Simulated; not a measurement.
This cell of TiS$_{2}$ (CdI2 type) is off equilibrium:

```
TiS2
1.0
    6.72118     0.00000     0.00000
   -1.68029     2.91036     0.00000
    0.00000     0.00000     5.52244
Ti S
2 4
Direct
  0.00000   0.00000   0.00000
  0.50000   0.00000   0.00000
  0.16667   0.66667   0.23249
  0.66667   0.66667   0.25857
  0.33333   0.33333   0.74143
  0.83333   0.33333   0.74143
```

The numbers are results of PBE-D3(BJ) (plane waves to 420 eV, PAW, scalar-relativistic), not measurements. k mesh 13×13×7 (Γ-centred), Fermi-Dirac smearing 0.05 eV. Energies are smeared free energies. Stress and pressure are positive under compression. With partly filled bands, energies and forces of such displacements shift with the k mesh and the smearing. At this level the bands of TiS2 touch or barely overlap. TiS2 is run without spin polarisation. TiS2 was relaxed with its symmetry unable to fall.

**Question.** Predict the force on every atom, in eV/Å.

**Answer.** 
| atom | Fx | Fy | Fz |
|---|---|---|---|
| Ti1 | -0.341 | -0.197 | -0.693 |
| Ti2 | 0.352 | 0.203 | -0.416 |
| S3 | -0.009 | -0.005 | 1.548 |
| S4 | 0.004 | 0.002 | 0.046 |
| S5 | 0.073 | 0.042 | -0.235 |
| S6 | -0.079 | -0.046 | -0.249 |

**Question.** What is the stress tensor (GPa)?

**Answer.** 
```
    2.3      0.0      0.0
    0.0      2.3      0.0
    0.0      0.0      3.5
```
The pressure, a third of the trace, is 2.7 GPa.

**Question.** In it atom 3 sits (0.000, 0.000, -0.144) Å away from its relaxed site. What is its energy relative to the relaxed cell?

**Answer.** 110 meV/cell.

(A displaced cell: forces are minus the slopes of the energy, force constants its curvatures, and phonons follow from these.)
